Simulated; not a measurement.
Given:

CsCdF3 (cubic perovskite, Pm-3m), a = b = c = 4.462 Å, α = β = γ = 90.00°.

This is the PBEsol-relaxed structure.

Problem. All from PBEsol in a plane-wave PAW code, unless another level is named. Predict the HSE06 gap on the PBEsol cell.

Solution. 5.44 eV.

Problem. Predict the electron effective mass with spin–orbit coupling.

Solution. 0.40 mₑ (isotropic).

Problem. Give the valence-band maximum.

Solution. at R.

Problem. What about the weight of the conduction-edge state by species (Voronoi cells)?

Solution. F 49 %, Cd 45 %, Cs 6 %.

Problem. Predict the weight of the valence-edge state by species (Voronoi cells).

Solution. F 71 %, Cd 29 %.

The workflow started from a Materials Project entry (that database holds measured and hypothetical structures alike); the Crystallography Open Database copy checked does not list it. Its standing as an ambient phase is unchecked. Symmetry was held in the PBEsol relaxation; whether a distortion lowers the energy is not shown. Scalar-relativistic: spin–orbit coupling is off unless named, which matters more the heavier the elements.

Potentials: the later of the program's two PAW sets.
